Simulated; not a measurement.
**How far is this Ta₃N from the hull?**

Level of theory: DFT PBE, scalar-relativistic, plane waves, PAW. Settings: cutoff 420 eV, Γ-centred meshes spaced at most about 0.3 Å⁻¹, and about 0.25 Å⁻¹ or finer for metals (2π included), Gaussian smearing. No spin polarisation.

Formation energies are uncorrected and refer to the elements' standard structures at the same level (N₂ as a molecule).

All energies are static (0 K, no zero-point motion). These runs have no spin–orbit coupling, which can matter for Ta.

The competitors are the elements and 7 reference phases of this chemical system (from databases or known types: Ta2N, Ta3N, Ta3N5, Ta4N3, Ta4N5, Ta5N6, TaN), relaxed at the same level; other known phases may be missing.

The candidate was reached from: random cell.

```cif
data_structure
_symmetry_space_group_name_H-M 'R-3m:H'
_symmetry_Int_Tables_number 166
_cell_length_a 3.0792
_cell_length_b 3.0792
_cell_length_c 21.9248
_cell_angle_alpha 90.000
_cell_angle_beta 90.000
_cell_angle_gamma 120.000
_cell_volume 180.02
loop_
_atom_site_label
_atom_site_type_symbol
_atom_site_symmetry_multiplicity
_atom_site_Wyckoff_symbol
_atom_site_fract_x
_atom_site_fract_y
_atom_site_fract_z
_atom_site_occupancy
Ta1 Ta 6 c 0.00000 0.00000 0.72421 1
Ta2 Ta 3 b 0.66667 0.33333 0.83333 1
N1 N 3 a 0.00000 0.00000 0.00000 1
```

Task: Is it stable, and against what?

Result: Not stable. Its formation energy is -0.567 eV/atom. The lowest competing mixture at this composition is this:

```csv
phase,space group,source,share of atoms,ΔE_f (eV/atom)
Ta,-,element,0.2500,-0.0011
Ta2N,P-31m (No. 162),Materials Project,0.7500,-0.913
```

The lowest database cell of Ta (-0.0011) lies slightly below the reference, hence the non-zero entry.

The mixture lies at -0.685 eV/atom, and the candidate lies 118 meV/atom above it. The candidate matches no cell in the subsets of the Crystallography Open Database and the Materials Project at hand. It is metastable at best. Whether it is a true minimum wasn't tested by phonons.
